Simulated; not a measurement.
Mg₂Si (antifluorite type, space group Fm-3m)

```yaml
crystal:
  lattice:
    - [0.00000, 3.16894, 3.16894]
    - [3.16894, 0.00000, 3.16894]
    - [3.16894, 3.16894, 0.00000]
  atoms:
    - { symbol: Si, position: [0.00000, 0.00000, 0.00000] }
    - { symbol: Mg, position: [0.25000, 0.25000, 0.25000] }
    - { symbol: Mg, position: [0.75000, 0.75000, 0.75000] }
```

The volume is varied about the relaxed value V₀ at fixed cell shape. Symmetry pins the atoms to their sites.

Calculation: r2SCAN (plane waves to 500 eV, PAW, scalar-relativistic). k mesh 9×9×9 (Γ-centred), Fermi-Dirac smearing 0.05 eV. E stands for the smeared free energy. Stress and pressure are positive under compression. Mg2Si was relaxed with its symmetry unable to fall. ΔE is measured from the relaxed starting cell.

```csv
V (Å³/atom),ΔE (meV/atom)
19.094,withheld
19.518,28.3
19.943,15.4
20.367,6.6
20.791,1.6
21.215,0.0
21.640,1.5
22.064,5.8
22.488,12.6
22.913,21.6
23.337,32.8
```

Task: Fit a third-order Birch-Murnaghan form (E₀, V₀, B₀, B₀′ free) to the given rows and predict ΔE at V = 19.094.

Result: Least squares on the 10 given rows: ΔE = E₀ + (9V₀B₀/16)·y²·[2 + (B₀′ − 4)y], y = (V₀/V)^(2/3) − 1, with V₀ = 21.216 Å³/atom, B₀ = 58.08 GPa (160.2 GPa = 1 eV/Å³; the term in eV is multiplied by 1000), B₀′ = 4.02, E₀ = 0.02 meV/atom; root-mean-square residual 0.03 meV/atom. At 19.094 the fit gives 45.9 meV/atom; the calculation gives 45.8 meV/atom, so the extrapolation is off by 0.1 (+0.2 %). For the pressure the fit gives 7.57 GPa against the computed 7.54 GPa.

(Under strain, the slope of the energy per volume gives the stress and its curvature an elastic modulus.)
